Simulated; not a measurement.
Relaxed candidate structures of Ge₂Sb₂Te₅:

A. P-3m1 (No. 164), hP9; a = b = 4.293 Å, c = 17.634 Å, α = β = 90.00°, γ = 120.00°; Te 1a (0.000, 0.000, 0.000); Ge 2d (0.667, 0.333, 0.098); Te 2d (0.333, 0.667, 0.194); Sb 2c (0.000, 0.000, 0.309); Te 2d (0.667, 0.333, 0.406)

B. Cm (No. 8), mS18; a = 13.6848 Å, b = 6.1086 Å, c = 9.6507 Å, α = γ = 90.00°, β = 133.99°

### Question
Order them by energy per atom (lowest first) at the level PBE (plane waves to 420 eV, PAW, scalar-relativistic).

### Answer
A (reference, the lowest among the structures calculated here), B (+0.04 eV/atom)

Each run could gain symmetry but not lose that of its start, so entries can be saddle points. A is the Kooi stacking (Te–Sb–Te–Ge–Te–Ge–Te–Sb–Te blocks), a known structure model of the layered hexagonal phase; B is an ordered cell from a database. Static energies at zero pressure. Each cell has its own k-point mesh; energy differences are given only to the digits this allows. No spin polarisation in the result. Without spin-orbit coupling the bands of the heavy element are not split, so the gap can be far off.
